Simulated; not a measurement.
With DFT-PBEsol with PAW potentials, Ge3N4 in the cubic phase (Fd-3m; Ge on 16c, Ge on 8b, N on 32e) relaxes to a = 8.231 Å. Ge on 16c has 6 nearest neighbours from 1.99 Å (octahedral); Ge on 8b has 4 nearest neighbours from 1.90 Å (tetrahedral). Its formation energy from the elements is -0.099 eV/atom, with no fitted shifts.

It is gapped at this level: 2.12 eV (smallest direct gap 2.14 eV). The valence maximum lies on the K–Γ line, 25 % of the way from K and the conduction minimum at Γ. HSE06 on the same cell gives 3.42 eV. Gap from PBEsol with spin–orbit coupling: 2.10 eV. The hole mass is 0.39, 2.5, 3.2 mₑ (principal values).

The bulk modulus is 233 GPa. The relaxed-ion elastic constants in GPa are C11 = 378, C12 = 161, C44 = 224. The elastic constants imply a Debye temperature near 774 K. Bader charges are Ge +1.94 to +2.07, N -1.52 e.

Symmetry was held in the PBEsol relaxation. The references are the lowest solids computed at this level, not always the standard phases (solids in place of the gases). Spin–orbit coupling is left out wherever it is not named.

Potentials: the later of the program's two PAW sets.
